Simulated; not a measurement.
Input file for the program:

Input:
```yaml
crystal:
  lattice:
    - [0.0, 2.7740194065, 2.7740194065]
    - [2.7740194065, 0.0, 2.7740194065]
    - [2.7740194065, 2.7740194065, 0.0]
  atoms:
    - { symbol: P, position: [0.0, 0.0, 0.0] }
    - { symbol: Ir, position: [0.25, 0.25, 0.25] }
    - { symbol: Ir, position: [0.75, 0.75, 0.75] }
kpoints:
  mp_grid: { grid: [13, 13, 13] }
  band_path:
    path:
      - [[0.0, 0.0, 0.0], [0.5, 0.0, 0.5], [0.625, 0.25, 0.625]]  # Γ-X-U
      - [[0.375, 0.375, 0.75], [0.0, 0.0, 0.0], [0.5, 0.5, 0.5], [0.5, 0.25, 0.75], [0.5, 0.0, 0.5]]  # K-Γ-L-W-X
    npoints: 18
hamiltonian:
  xc: r2scan
  pseudopotentials: { kind: paw }
scf:
  n_extra_bands: 8
  convergence: { dr2_threshold: 0.0000000001 }
  occupations: { method: gaussian, width: 0.05 }
checkpoint: { write: metal.run }
output:
  forces: true
  stress: true
  eigenvalues: true
  cutoff_correction: 700 eV
  dos:
    e_range: [-15.0, 12.0]
    de: 0.05
    nscf_kmesh: { grid: [19, 19, 19] }
    projected: { site_lists: { cell: [Ir, P] } }
```

Output (shortened):

```
Pseudopotential: P, paw, valence charge 5
Pseudopotential: Ir, paw, valence charge 17
Functional definition: r2SCAN
Crystal: 3 atoms, lattice volume = 42.693 Å³
Basis set: ecut = 500 eV, 1067 PW (Γ), exchange–correlation on 120×120×120 points (64 copies of the dense FFT grid, shifted against one another)
Bands: 28, of which v1, the nominal top of the filled ones, is band 20 counted from 1 (19 counted from 0)
Symmetry: 48 space group operations
Space group: Fm-3m (ITA 225), of the structure as read, at distance tolerance 3.5e-5 Å
k-points: 84 of 2197
SCF iter   1: F=—  HF=-24657.987036 eV  |F-HF|=—  |Δ(HF+E_count)|=         —  Δρ=1.49e-2  dr2=1.15e-1  dr2_τ=1.44e-1  ethr=1.77e-3  ⟨swp⟩=6.1  Hψ=11069  notcnv=0  defer=6
preconditioner: auto → none
SCF iter   2: F=—  HF=-24658.044647 eV  |F-HF|=—  |Δ(HF+E_count)|=   5.76e-2  Δρ=8.70e-3  dr2=4.12e-2  dr2_τ=1.30e-2  ethr=2.94e-4  ⟨swp⟩=2.5  Hψ=4396  notcnv=0  defer=205
SCF iter   3: F=—  HF=-24658.034824 eV  |F-HF|=—  |Δ(HF+E_count)|=   9.82e-3  Δρ=3.26e-3  dr2=1.73e-3  dr2_τ=2.14e-4  ethr=1.06e-4  ⟨swp⟩=2.0  Hψ=3479  notcnv=0  defer=205
SCF iter   4: F=—  HF=-24658.035285 eV  |F-HF|=—  |Δ(HF+E_count)|=   4.60e-4  Δρ=4.18e-4  dr2=9.28e-5  dr2_τ=5.40e-6  ethr=4.43e-6  ⟨swp⟩=2.0  Hψ=3118  notcnv=0  defer=205
SCF iter   5: F=—  HF=-24658.035265 eV  |F-HF|=—  |Δ(HF+E_count)|=   1.93e-5  Δρ=1.37e-4  dr2=6.63e-6  dr2_τ=1.38e-6  ethr=2.38e-7  ⟨swp⟩=2.1  Hψ=2879  notcnv=0  defer=205
SCF iter   6: F=—  HF=-24658.035267 eV  |F-HF|=—  |Δ(HF+E_count)|=   1.84e-6  Δρ=2.78e-5  dr2=1.31e-7  dr2_τ=6.87e-8  ethr=1.70e-8  ⟨swp⟩=2.2  Hψ=3088  notcnv=0  defer=205
SCF iter   7: F=—  HF=-24658.035267 eV  |F-HF|=—  |Δ(HF+E_count)|=   6.27e-7  Δρ=4.43e-6  dr2=4.93e-9  dr2_τ=2.05e-9  ethr=3.37e-10  ⟨swp⟩=2.5  Hψ=3571  notcnv=0  defer=205
SCF iter   8: F=-24658.035267 eV  HF=-24658.035267 eV  |F-HF|=5.09e-11  |Δ(HF+E_count)|=   1.13e-9  Δρ=5.06e-7  dr2=5.64e-11  dr2_τ=5.17e-11  ethr=1.00e-12  ⟨swp⟩=9.1  Hψ=12529  notcnv=0
SCF 1 converged in 8 iterations: F = -24658.035267 eV  dr2 = 5.64e-11
NSCF: frozen V_eff on 110 k-points
NSCF: frozen V_eff on 220 k-points
SCF converged after 8 iterations
Free energy (F): -24658.035267 eV
Harris-Foulkes:  -24658.035267 eV  (|F-HF|=5.09e-11)
Internal energy: -24658.034453 eV  (E = F + TS)
E sigma→0 (E₀):  -24658.034860 eV
Entropy (-TS):   -0.000814 eV (-0.271 meV/atom)
Estimated correction to a cutoff of 700 eV: -0.004541 eV
Fermi energy:    20.406777 eV
--- Per-component energies (eV) ---
  E_band       = -300.648704
  E_kinetic    = 1330.525887
  E_local      = -2888.962873  (includes V_loc(G=0)·N_el)
  E_nonlocal   = 179.029899
  E_hartree    = 1130.634174
  E_xc         = -573.291669
  E_vxc        = -738.629144  (∫ρ·V_xc dr)
  E_paw        = -19076.237627  (= ΣΔE_a)
  E_vpaw       = -488.898719  (= ΣTr[D̂ρ^β])
  E_aug_tail   = -0.000036  (compensation charges beyond the density's cutoff)
  E_vtau       = 45.018165  (kinetic-family band-sum trace: ∫τ·v_τ [+ j·A + Jᵃ·Aᵃ] dr)
  E_ewald      = -4759.007579
  E_core_change = -0.724629  (= ΣΔE_core)
  E_smearing   = -0.000814  (= −TS)
  E_closure    = 0.000000  (closes the sum)
  Σ components = -24658.035267   (vs F -24658.035267, Δ=0.00e0)
  [band-id]    e_kinetic+e_local+e_nonlocal+2·e_hartree+e_vxc+e_vpaw+e_augmentation_tail+e_vtau = -300.648473   (vs E_band -300.648704, Δ=2.31e-4)
--- Forces (eV/Å), atoms counted from 1 ---
  atom   1  P      0.00000000     0.00000000     0.00000000
  atom   2  Ir     0.00000000     0.00000000     0.00000000
  atom   3  Ir     0.00000000     0.00000000     0.00000000
  max |Σ_I F_I| component: 2.31e-17 eV/Å
--- Stress (GPa, compression-positive) ---
       -0.009291       0.000000       0.000000
        0.000000      -0.009291       0.000000
        0.000000       0.000000      -0.009291
  P = ⅓ Tr σ = -0.0093 GPa (-0.093 kbar)
--- Band table (eV; the first three rows and the last of 84) ---
  k-point 0: bands = ["-73.8122", "-73.7547", "-30.2774", "-30.2774", "-30.2774", "-29.9805", "-29.9805", "-29.9805", "5.3203", "12.4649", "12.4649", "12.4649", "14.2998", "14.2998", "19.7457", "19.7457", "19.7457", "21.1962", "22.1221", "22.1221", "25.0490", …
  k-point 1: bands = ["-73.8113", "-73.7555", "-30.2739", "-30.2733", "-30.2733", "-29.9858", "-29.9851", "-29.9851", "5.3988", "12.4369", "12.5171", "12.5171", "14.3687", "14.3687", "19.5812", "19.6420", "19.6420", "21.3875", "21.7858", "21.7858", "24.3546", …
  k-point 2: bands = ["-73.8089", "-73.7580", "-30.2633", "-30.2613", "-30.2613", "-30.0011", "-29.9984", "-29.9984", "5.6240", "12.3724", "12.6690", "12.6690", "14.5742", "14.5742", "19.1458", "19.3384", "19.3384", "21.0371", "21.0371", "21.8961", "22.9515", …
  k-point 83: bands = ["-73.7847", "-73.7819", "-30.3463", "-30.3384", "-30.1580", "-30.1140", "-29.9349", "-29.9309", "7.3930", "12.3440", "12.7617", "14.5363", "15.8699", "16.0042", "16.2364", "17.6908", "17.8494", "18.4331", "19.0698", "19.2890", …
```

Cost: about 40 core-seconds (a rough figure) on shared cores.

The workflow started from a Materials Project entry (that database holds measured and hypothetical structures alike); the Crystallography Open Database files this formula in space group No. 225, but the cells were not matched. Whether it is the stable phase at ambient conditions was not checked. The cell was relaxed with r²SCAN under the symmetry of its start; whether a distortion lowers the energy is not shown. The run is not spin-polarised. Scalar-relativistic: spin–orbit coupling is off unless named, which matters more the heavier the elements.

Potentials: the later of the program's two PAW sets.

The program is a plane-wave DFT code.
